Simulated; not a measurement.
NbRu (rock salt, space group No. 225) at seven volumes, the unnamed program at the PBEsol level (PAW), scaled uniformly. One row is withheld.

```
V (Å³/atom)  P (GPa)
-----------  -------
15.397             ?
15.905         14.57
16.413          6.70
16.920          0.00
17.428         -5.71
17.935        -10.58
18.443        -14.73
```

Q: Fit the shown pressures and predict the withheld one.

A: P = (3/2)B₀(x^(7/2) − x^(5/2))[1 + (3/4)(B′ − 4)(x − 1)] with x = (V₀/V)^(2/3). Least squares on the six rows gives V₀ = 16.920 Å³/atom, B₀ = 206 GPa, B′ = 4.33. At V = 15.397, x = 1.0649 and P = 23.85 GPa. The run itself gave 23.80 GPa.

Space group Fm-3m (rock salt). The start of the workflow was typed in or built on a structure type; neither database checked (COD, Materials Project) lists it. COD files the formula under space group No. 123, 221, so this cell is another polymorph or a model. Its standing as an ambient phase is unchecked. Symmetry was held in the PBEsol relaxation. At this level the phase is mechanically unstable. The run is not spin-polarised. Its formation energy is positive at this level, so the cell may be metastable or incomplete.

Potentials: the earlier of the program's two PAW sets. The files were generated under PBE; for other functionals the program regenerates the frozen cores, and for LDA and PBEsol the local potential too.
